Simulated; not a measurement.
Crystals of one structure type (CsCl type), relaxed and computed with PBE in a plane-wave PAW code.

| crystal | a (Å) | ΔH_f (eV/atom) | B₀ by P(V) fit (GPa) |
|---|---|---|---|
| SiMo | 3.046 | -0.10 | 212 |
| MoP | 3.003 | -0.37 | 234 |
| GeMo | 3.126 | 0.13 | 185 |
| ZrMo | 3.341 | 0.07 | 150 |
| MoPd | 3.159 | 0.47 | 212 |
| TeMo | 3.336 | 0.35 | 155 |
| MoW | 3.172 | -0.01 | 280 |
| MoPt | 3.176 | 0.23 | 245 |

Constructed cells (a structure type filled with these elements, in neither database checked): SiMo, CsCl type; MoP, CsCl type; GeMo, CsCl type. Typed or built starts, not in the databases checked: ZrMo, CsCl type; MoPd, CsCl type; TeMo, CsCl type; MoW, CsCl type; MoPt, CsCl type. All cells were relaxed under the symmetry of their starts (and spin orders); stability against distortions was not tested throughout. Rows with no word on spin ran without spin polarisation. Scalar-relativistic: spin–orbit coupling is off unless named, which matters more the heavier the elements.

Potentials: the later of the program's two PAW sets.

Formation energies count from the lowest solids of the elements computed at the same level, not from gases.
